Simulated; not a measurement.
## YbGd4Ag3Se8: what a change of basis.ecutwfc, scf.max_iter does

Level of theory: PBEsol+U (Gd 6 eV, Yb 4 eV), collinear spin, scalar-relativistic; plane waves to 420 eV (PAW set soft_2), k-mesh 2×2×2 shifted by half a step. These are the settings of the reference run.

Cell:

```
cell
1.0
    -2.0262   -3.5095    6.5650
    -2.0262   -3.5095   -6.5650
     8.1049    0.0000    0.0000
Yb Ag Gd Se
1 3 4 8
Direct
  0.7500 0.2500 0.0000
  0.7500 0.2500 0.5000
  0.2500 0.7500 0.0000
  0.2500 0.7500 0.5000
  0.4884 0.5088 0.9971
  0.4966 0.4966 0.5000
  0.0116 0.9912 0.0029
  0.0034 0.0034 0.5000
  0.2948 0.0435 0.8291
  0.3039 0.0334 0.3373
  0.7856 0.5343 0.8291
  0.7858 0.5426 0.3283
  0.7144 0.9657 0.1709
  0.7142 0.9574 0.6717
  0.2052 0.4565 0.1709
  0.1961 0.4666 0.6627
```

The reference run of this cell is solved again as a single point with these keys changed:

| key | reference run | changed run |
| --- | --- | --- |
| basis.ecutwfc | 420 | 40 Ry/bohr |
| scf.max_iter | not typed | 75 |

Problem. How does the changed run end?

Solution. It is refused before the calculation starts. Message: Error: YAML parse error: error: line 34 column 12: unknown unit factor `Ry/bohr`
  --> <input>:34:12
   |
32 |       - { symbol: Se, position: [0.6666666667, 0.3333333333, 0.7447885848] }
33 | basis:
34 |   ecutwfc: "40 Ry/bohr"
   |            ^ unknown unit factor `Ry/bohr`
35 |   xc_grid: 2
36 | kpoints:
   |
